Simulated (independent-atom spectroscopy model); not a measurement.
Calculated: angle-resolved photoelectron peak ratio of a uniform film on a substrate, with effective attenuation lengths from TPP-2M inelastic mean free paths (nominal band gaps) corrected for elastic scattering by the single-scattering albedo, Dirac-Hartree-Slater cross sections, magic-angle geometry in the dipole approximation. Angles are from the surface normal. Film Ta (16.54 g/cm³) on InP (4.81 g/cm³), photon energy 1486.7 eV, peaks Ta 4d5/2 (film) and In 3d5/2 (substrate).

Attenuation lengths: 1.48 nm for the film peak in the film, 1.27 nm for the substrate peak in the film and 1.98 nm in the substrate.

Q: The model is R = R∞·[1 − exp(−d/(L_f cos θ))]/exp(−d/(L_s cos θ)), with L_f and L_s the lengths of the film and substrate peaks in the film, and R∞ = 1.459 the ratio of the two bulk signals. How thick is the film?

```tsv
emission angle (°)	film/substrate ratio
0	3.79
10	3.90
20	4.26
30	5.01
40	6.47
45	7.74
50	9.69
55	12.9
```

A: d = 1.7 nm. At normal emission 1 − exp(−d/L_f) = 0.683 and exp(−d/L_s) = 0.263, which gives R ≈ 3.79.
